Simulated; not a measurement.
Relaxed polymorphs of HfO$_{2}$. Computed with r2SCAN (plane waves to 500 eV, PAW, scalar-relativistic). One row is withheld; estimate it from its structure type and the trend of the others.

```json
[
 {"structure": "P2₁/c, mP12, AFLOW prototype A2B_mP12_14_2e_e (C43, as in ZrO2)", "coordination": "–", "E − E(first row) (eV/atom)": "0.000", "V (Å³/atom)": "11.53", "gap (eV, no SOC)": "4.59"},
 {"structure": "P4₂/nmc, tP6", "coordination": "–", "E − E(first row) (eV/atom)": "0.048", "V (Å³/atom)": "11.09", "gap (eV, no SOC)": "5.26"},
 {"structure": "Pa-3, cP12", "coordination": "–", "E − E(first row) (eV/atom)": "0.151", "V (Å³/atom)": "11.45", "gap (eV, no SOC)": "4.41"},
 {"structure": "Pnma, oP12, AFLOW prototype A2B_oP12_62_2c_c (C23, as in PbCl2)", "coordination": "–", "E − E(first row) (eV/atom)": "…", "V (Å³/atom)": "…", "gap (eV, no SOC)": "…"},
 {"structure": "Pnma, oP12", "coordination": "–", "E − E(first row) (eV/atom)": "0.037", "V (Å³/atom)": "11.13", "gap (eV, no SOC)": "4.37"},
 {"structure": "Pca2₁, oP12", "coordination": "–", "E − E(first row) (eV/atom)": "0.021", "V (Å³/atom)": "11.13", "gap (eV, no SOC)": "4.97"},
 {"structure": "Fm-3m, cF12, fluorite type", "coordination": "Hf 8 (cubic), O 4 (tetrahedral)", "E − E(first row) (eV/atom)": "0.081", "V (Å³/atom)": "10.79", "gap (eV, no SOC)": "4.30"},
 {"structure": "Pbca, oP24, brookite type", "coordination": "–", "E − E(first row) (eV/atom)": "0.044", "V (Å³/atom)": "13.05", "gap (eV, no SOC)": "4.93"}
]
```

### Question
What belongs in the gaps?

### Answer

- Pnma, oP12, AFLOW prototype A2B_oP12_62_2c_c (C23, as in PbCl2), E − E(first row) (eV/atom): 0.116
- Pnma, oP12, AFLOW prototype A2B_oP12_62_2c_c (C23, as in PbCl2), V (Å³/atom): 9.91
- Pnma, oP12, AFLOW prototype A2B_oP12_62_2c_c (C23, as in PbCl2), gap (eV, no SOC): 3.98

The withheld cell: Pnma (No. 62), oP12, AFLOW prototype A2B_oP12_62_2c_c (C23, as in PbCl2); a = 5.541 Å, b = 3.317 Å, c = 6.468 Å, α = β = γ = 90.00°; Hf 4c (0.248, 0.750, 0.391); O 4c (0.140, 0.250, 0.576); O 4c (0.022, 0.250, 0.160). Coordination numbers (neighbours up to the widest gap in distance over summed covalent radii, below 1.35; n+m marks a second, longer set; metal–metal contacts left out).

 1 generated cell of layers, chains or molecules, poorly bound without dispersion, is left out. Each run could gain symmetry but not lose that of its start, so entries can be saddle points. From databases, or of a type measured for this composition: P2₁/c, mP12, AFLOW prototype A2B_mP12_14_2e_e (C43, as in ZrO2); Fm-3m, cF12, fluorite type; the others were started from generated cells. Of these, P4₂/nmc is the known high-temperature tetragonal phase, Pca2₁ the ferroelectric phase of thin films, and the PbCl2 type a known high-pressure phase. The brookite-type Pbca cell is not the denser high-pressure phase of the same space group. Static energies at zero pressure. Each cell has its own k-point mesh; energy differences are given only to the digits this allows. No spin polarisation in the result. Gaps of cells over 8 atoms come from the SCF mesh and high-symmetry points alone.
